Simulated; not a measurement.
# PaSi2 in the fluorite structure

The computed numbers are results of PBEsol, scalar-relativistic (collinear spin) in a plane-wave PAW code at 420 eV, 8×8×8 k-mesh, Gaussian smearing of 0.05 eV. The datasets are the program's generated set soft_2.

```cif
data_structure
_symmetry_space_group_name_H-M 'Fm-3m'
_symmetry_Int_Tables_number 225
_cell_length_a 6.4591
_cell_length_b 6.4591
_cell_length_c 6.4591
_cell_angle_alpha 90.000
_cell_angle_beta 90.000
_cell_angle_gamma 90.000
_cell_volume 269.47
loop_
_atom_site_label
_atom_site_type_symbol
_atom_site_symmetry_multiplicity
_atom_site_Wyckoff_symbol
_atom_site_fract_x
_atom_site_fract_y
_atom_site_fract_z
_atom_site_occupancy
Pa1 Pa 4 a 0.00000 0.00000 0.00000 1
Si1 Si 8 c 0.25000 0.75000 0.75000 1
```

This is a trial structure made by placing the elements on a prototype's sites, so it needn't be the stable form.

Magnetic state: non-magnetic, site spin moments none.

Task: Which orbitals carry the states at the Fermi level, and how many states are there?

Result: Within 0.1 eV of it: Pa 5f 63 %, Si 3p 25 %, Pa 6d 10 % (shares among the projected shells). The density of states at the Fermi level is about 2.8 states/eV per cell, averaged over 0.3 eV.

Density of states (tetrahedra, averaged over 0.4 eV; states/eV per cell of 3 atoms; energy in eV from the Fermi level; projections on Löwdin-orthogonalised atomic orbitals, summed over sites):

```
    E  total  Si 3p  Pa 5f up  Pa 5f down  Pa 6d up  Pa 6d down
-7.65    1.0    0.1       0.0         0.0       0.1         0.1
-7.25    1.1    0.1       0.0         0.0       0.1         0.1
-6.85    1.4    0.0       0.0         0.0       0.3         0.3
-6.45    3.1    0.1       0.0         0.0       0.4         0.4
-6.05    1.3    0.1       0.0         0.0       0.1         0.1
-5.65    0.2    0.0       0.0         0.0       0.0         0.0
-5.25    0.1    0.0       0.0         0.0       0.0         0.0
-4.85    0.0    0.0       0.0         0.0       0.0         0.0
-4.45    0.2    0.1       0.0         0.0       0.0         0.0
-4.05    0.4    0.2       0.0         0.0       0.1         0.1
-3.65    0.7    0.4       0.0         0.0       0.1         0.1
-3.25    2.5    1.2       0.0         0.0       0.5         0.5
-2.85    3.1    1.5       0.0         0.0       0.7         0.7
-2.45    2.7    1.4       0.1         0.1       0.4         0.4
-2.05    2.0    1.0       0.1         0.1       0.2         0.2
-1.65    2.3    1.1       0.2         0.2       0.3         0.3
-1.25    1.6    0.7       0.2         0.2       0.2         0.2
-0.85    2.5    1.0       0.4         0.4       0.2         0.2
-0.45    3.0    1.1       0.7         0.7       0.2         0.2
-0.05    2.7    0.7       0.8         0.8       0.1         0.1
 0.35    2.8    0.6       1.0         1.0       0.1         0.1
 0.75    7.0    0.9       2.4         2.4       0.6         0.6
 1.15   11.2    0.2       4.8         4.8       0.5         0.5
 1.55    8.8    0.4       3.5         3.5       0.6         0.6
 1.95    3.8    0.5       0.8         0.8       0.8         0.8
 2.35    2.1    0.4       0.3         0.3       0.5         0.5
 2.75    1.5    0.3       0.2         0.2       0.3         0.3
 3.15    3.4    1.1       0.5         0.5       0.5         0.5
 3.55    2.1    0.7       0.3         0.3       0.2         0.2
 3.95    2.9    1.2       0.3         0.3       0.3         0.3
 4.35    2.3    1.1       0.2         0.2       0.3         0.3
 4.75    1.9    0.9       0.1         0.1       0.1         0.1
 5.15    1.3    0.6       0.1         0.1       0.1         0.1
 5.55    1.6    0.6       0.1         0.1       0.2         0.2
 5.95    1.3    0.3       0.0         0.0       0.1         0.1
```

The calculation's cell holds 21 valence electrons, an odd number. Without magnetic order each band takes two, so one stays part-filled and the crystal must be a metal. (Only strong correlation, outside this picture, could make a Mott insulator of it.)

Scalar-relativistic only: spin–orbit splittings of the heavy atoms' levels are missing. The starting moments died out; a magnetic state reached from other starts isn't excluded.

Cost: the run behind this (3 atoms in its input, 2 SCF iterations) needed 10 s of wall time on 4 threads (processor not recorded). Launch command: `dft run input.yaml --threads 4 --pin off --max-ram 4096MiB --backend cpu --events-out ev --progress --plain --runs-dir out`. The program was a development build.
